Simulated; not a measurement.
MgO (NiAs type, space group No. 194), PBE (plane waves, PAW), all energies at zero smearing, with the estimated change up to a 700 eV cutoff added, with one set of potentials and settings (totals compare only within such a set). Cell of 4 atoms (2 Mg, 2 O): -4987.694 eV.

| element | reference phase | E (eV/atom) |
|---|---|---|
| Mg | P6_3/mmc, 2 atoms in the cell | -1923.8026 |
| O | C2/m, 4 atoms in the cell, spin-polarised | -565.0000 |

Formation energy per atom, worked out: (-4987.694 − 2×(-1923.8026) − 2×(-565.0000))/4 = -2.522 eV/atom (-243 kJ per mol of atoms), at 0 K, without zero-point energy or fitted corrections.

The cell is a constructed one: a structure type filled with these elements; the Crystallography Open Database copy checked does not list it. It is not the phase usual at ambient conditions (space group No. 225). The cell was relaxed with PBE under the symmetry of its start; whether a distortion lowers the energy is not shown. The references are the lowest solids computed at this level, not always the standard phases (solids in place of the gases).

Potentials: the later of the program's two PAW sets.
